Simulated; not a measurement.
Input:

Input:
```yaml
crystal:
  lattice:
    - [0.0, 1.59716, 1.59716]
    - [1.59716, 0.0, 1.59716]
    - [1.59716, 1.59716, 0.0]
  atoms:
    - { symbol: Be, position: [0.0, 0.0, 0.0] }
kpoints:
  mp_grid: { grid: [18, 18, 18] }
hamiltonian:
  xc: r2scan
  pseudopotentials: { kind: paw }
scf:
  occupations: { method: gaussian, width: 0.1 }
relax:
  f_tol: 0.02
  max_steps: 150
  cell: {}
output: { eigenvalues: true }
```

Output (shortened):

```
Pseudopotential: Be, paw, valence charge 2
Functional definition: r2SCAN
Crystal: 1 atoms, lattice volume = 8.148 Å³
Basis set: ecut = 500 eV, 181 PW (Γ), exchange–correlation on 72×72×72 points (64 copies of the dense FFT grid, shifted against one another)
Bands: 5, of which v1, the nominal top of the filled ones, is band 1 counted from 1 (0 counted from 0)
Symmetry: 48 space group operations
Space group: Fm-3m (ITA 225), of the structure as read, at distance tolerance 2.0e-5 Å
k-points: 195 of 5832
SCF iter   1: F=—  HF=-93.244121 eV  |F-HF|=—  |Δ(HF+E_count)|=         —  Δρ=3.60e-3  dr2=7.91e-4  dr2_τ=2.74e-2  ethr=1.77e-3  ⟨swp⟩=4.9  Hψ=9452  notcnv=0
preconditioner: auto → none
SCF iter   2: F=—  HF=-93.249240 eV  |F-HF|=—  |Δ(HF+E_count)|=   5.12e-3  Δρ=2.84e-3  dr2=4.93e-4  dr2_τ=1.85e-6  ethr=3.96e-5  ⟨swp⟩=2.0  Hψ=3510  notcnv=0
SCF iter   3: F=—  HF=-93.249202 eV  |F-HF|=—  |Δ(HF+E_count)|=   3.81e-5  Δρ=9.70e-4  dr2=5.43e-5  dr2_τ=4.73e-6  ethr=2.46e-5  ⟨swp⟩=1.0  Hψ=999  notcnv=0
SCF iter   4: F=—  HF=-93.249200 eV  |F-HF|=—  |Δ(HF+E_count)|=   1.93e-6  Δρ=5.32e-4  dr2=1.64e-5  dr2_τ=1.72e-7  ethr=2.71e-6  ⟨swp⟩=1.0  Hψ=999  notcnv=0
SCF iter   5: F=—  HF=-93.249199 eV  |F-HF|=—  |Δ(HF+E_count)|=   9.46e-7  Δρ=6.93e-5  dr2=2.79e-7  dr2_τ=9.01e-10  ethr=8.22e-7  ⟨swp⟩=1.0  Hψ=999  notcnv=0
SCF iter   6: F=-93.249199 eV  HF=-93.249199 eV  |F-HF|=2.24e-10  |Δ(HF+E_count)|=   1.28e-8  Δρ=5.78e-6  dr2=1.95e-9  dr2_τ=9.23e-12  ethr=5.00e-9  ⟨swp⟩=4.0  Hψ=4276  notcnv=0
SCF 1 converged in 6 iterations: F = -93.249199 eV  dr2 = 1.95e-9
relax step   1: F+E_penalty+E_count = -93.24919919 eV  Δ(F+E_penalty+E_count) = +0.000e0 eV  max|allowed force component| = 0.000e0 eV/Å  Δτ_max = 0.0000 Å  P = -3.575 GPa  Ω = 8.148 Å³  (6 SCF iters, dr2 threshold 1.00e-7 eV, accepted)
Crystal: 1 atoms, lattice volume = 8.007 Å³
iter 1 solved again at ethr=1.96e-7 eV; its pass at ethr=3.10e-3 eV (dr2=3.93e-6 eV) is discarded
SCF iter   1: F=—  HF=-93.251511 eV  |F-HF|=—  |Δ(HF+E_count)|=         —  Δρ=3.83e-4  dr2=3.83e-6  dr2_τ=4.10e-5  ethr=1.96e-7  ⟨swp⟩=2.7  Hψ=10502  notcnv=0
preconditioner: auto → none
SCF iter   2: F=—  HF=-93.251467 eV  |F-HF|=—  |Δ(HF+E_count)|=   4.38e-5  Δρ=1.55e-4  dr2=4.90e-7  dr2_τ=4.51e-7  ethr=1.92e-7  ⟨swp⟩=2.0  Hψ=1176  notcnv=0
SCF iter   3: F=-93.251471 eV  HF=-93.251471 eV  |F-HF|=4.50e-8  |Δ(HF+E_count)|=   3.74e-6  Δρ=3.28e-5  dr2=4.70e-8  dr2_τ=1.01e-8  ethr=5.00e-9  ⟨swp⟩=5.1  Hψ=5139  notcnv=0
SCF 2 converged in 3 iterations: F = -93.251471 eV  dr2 = 4.70e-8
relax step   2: F+E_penalty+E_count = -93.25147113 eV  Δ(F+E_penalty+E_count) = -2.272e-3 eV  max|allowed force component| = 0.000e0 eV/Å  Δτ_max = 0.0000 Å  P = -1.554 GPa  Ω = 8.007 Å³  energy of the carried Pulay correction = +1.094e-6 eV  (3 SCF iters, …
Crystal: 1 atoms, lattice volume = 7.902 Å³
iter 1 solved again at ethr=1.31e-7 eV; its pass at ethr=3.10e-3 eV (dr2=2.62e-6 eV) is discarded
SCF iter   1: F=—  HF=-93.251993 eV  |F-HF|=—  |Δ(HF+E_count)|=         —  Δρ=3.16e-4  dr2=2.56e-6  dr2_τ=2.49e-5  ethr=1.31e-7  ⟨swp⟩=2.7  Hψ=10385  notcnv=0
preconditioner: auto → none
SCF iter   2: F=—  HF=-93.251970 eV  |F-HF|=—  |Δ(HF+E_count)|=   2.39e-5  Δρ=1.30e-4  dr2=3.39e-7  dr2_τ=3.09e-7  ethr=1.28e-7  ⟨swp⟩=2.0  Hψ=1175  notcnv=0
SCF iter   3: F=-93.251972 eV  HF=-93.251972 eV  |F-HF|=2.51e-8  |Δ(HF+E_count)|=   2.50e-6  Δρ=2.62e-5  dr2=3.00e-8  dr2_τ=5.78e-9  ethr=5.00e-9  ⟨swp⟩=5.0  Hψ=5123  notcnv=0
SCF 3 converged in 3 iterations: F = -93.251972 eV  dr2 = 3.00e-8
relax step   3: F+E_penalty+E_count = -93.25197203 eV  Δ(F+E_penalty+E_count) = -5.009e-4 eV  max|allowed force component| = 0.000e0 eV/Å  Δτ_max = 0.0000 Å  P = +0.047 GPa  Ω = 7.902 Å³  energy of the carried Pulay correction = +1.921e-6 eV  (3 SCF iters, …
Crystal: 1 atoms, lattice volume = 7.902 Å³
iter 1 solved again at ethr=6.87e-9 eV; its pass at ethr=3.10e-3 eV (dr2=1.37e-7 eV) is discarded
SCF iter   1: F=—  HF=-93.251969 eV  |F-HF|=—  |Δ(HF+E_count)|=         —  Δρ=2.61e-5  dr2=2.99e-8  dr2_τ=7.31e-9  ethr=6.87e-9  ⟨swp⟩=3.3  Hψ=12705  notcnv=0
preconditioner: auto → none
SCF iter   2: F=—  HF=-93.251969 eV  |F-HF|=—  |Δ(HF+E_count)|=   1.87e-8  Δρ=1.31e-5  dr2=7.53e-9  dr2_τ=5.73e-10  ethr=1.49e-9  ⟨swp⟩=1.0  Hψ=975  notcnv=0
SCF iter   3: F=-93.251969 eV  HF=-93.251969 eV  |F-HF|=3.13e-13  |Δ(HF+E_count)|=   6.58e-9  Δρ=1.12e-7  dr2=5.08e-13  dr2_τ=2.47e-14  ethr=1.00e-12  ⟨swp⟩=4.0  Hψ=2949  notcnv=0
SCF 4 converged in 3 iterations: F = -93.251969 eV  dr2 = 5.08e-13
relax step   4: F+E_penalty+E_count = -93.25196938 eV  Δ(F+E_penalty+E_count) = +2.644e-6 eV  max|allowed force component| = 0.000e0 eV/Å  Δτ_max = 0.0000 Å  P = +0.047 GPa  Ω = 7.902 Å³  stress off target by 4.67e-2 GPa  SCF on the basis re-selected at this …
basis re-selected at this cell: Δ(F+E_penalty+E_count) = +2.644e-6 eV, ΔP = -0.001 GPa vs the last step
SCF converged after 3 iterations
Stability not checked: this state was not tested for a lower state beside it, because too few of the mixer's solves of this state at the end of the SCF gave a …
Free energy (F): -93.251969 eV
Harris-Foulkes:  -93.251969 eV  (|F-HF|=3.13e-13)
Internal energy: -93.251406 eV  (E = F + TS)
E sigma→0 (E₀):  -93.251688 eV
Entropy (-TS):   -0.000563 eV (-0.563 meV/atom)
Fermi energy:    8.804863 eV
--- Per-component energies (eV) ---
  E_band       = 5.665322
  E_kinetic    = 21.019443
  E_local      = 3.207069  (includes V_loc(G=0)·N_el)
  E_nonlocal   = 4.143531
  E_hartree    = 0.028493
  E_xc         = -18.979508
  E_vxc        = -22.324931  (∫ρ·V_xc dr)
  E_paw        = -60.897121  (= ΣΔE_a)
  E_vpaw       = -1.320206  (= ΣTr[D̂ρ^β])
  E_aug_tail   =  0.000000  (compensation charges beyond the density's cutoff)
  E_vtau       = 0.883429  (kinetic-family band-sum trace: ∫τ·v_τ [+ j·A + Jᵃ·Aᵃ] dr)
  E_ewald      = -41.761286
  E_core_change = -0.012027  (= ΣΔE_core)
  E_smearing   = -0.000563  (= −TS)
  E_closure    =  0.000000  (closes the sum)
  Σ components = -93.251969   (vs F -93.251969, Δ=0.00e0)
  [band-id]    e_kinetic+e_local+e_nonlocal+2·e_hartree+e_vxc+e_vpaw+e_augmentation_tail+e_vtau = 5.665321   (vs E_band 5.665322, Δ=-2.08e-7)
--- Forces (eV/Å), atoms counted from 1 ---
  atom   1  Be     0.00000000     0.00000000     0.00000000
  max |Σ_I F_I| component: 0.0 eV/Å
--- Stress (GPa, compression-positive) ---
        0.046738       0.000000       0.000000
        0.000000       0.046738       0.000000
        0.000000       0.000000       0.046738
  P = ⅓ Tr σ = 0.0467 GPa (0.467 kbar)
--- Band table (eV; the first three rows and the last of 195) ---
  k-point 0: bands = ["-4.0098", "29.8351", "29.8351", "29.8351", "39.1489"]
  k-point 1: bands = ["-3.8993", "28.8805", "29.6325", "29.6325", "38.0281"]
  k-point 2: bands = ["-3.5679", "26.4281", "29.1290", "29.1290", "37.4701"]
  k-point 194: bands = ["9.0191", "10.7146", "11.9946", "19.6092", "35.7653"]
--- Relaxed structure (3 steps of the walk, 3 accepted, 1 SCFs on fresh bases) ---
  F+E_penalty+E_count = -93.25196938 eV   max|allowed force component| = 0.000e0 eV/Å   (the final SCF, on the basis selected at the relaxed cell)
  cell:  # Å, volume = 7.9021 Å³
    - [0.0, 1.5808993263318476, 1.5808993263318476]
    - [1.5808993263318476, 0.0, 1.5808993263318476]
    - [1.5808993263318476, 1.5808993263318476, 0.0]
  atoms:
    - { symbol: Be, position: [0.0, 0.0, 0.0] }
```

Cost: about 14 core-seconds (a rough figure) on shared cores.

The start of the workflow was typed in or built on a structure type; neither database checked (COD, Materials Project) lists it. It is not the phase usual at ambient conditions (space group No. 194). Symmetry was held in the r²SCAN relaxation; whether a distortion lowers the energy is not shown.

Potentials: the later of the program's two PAW sets.

The program is a plane-wave DFT code.
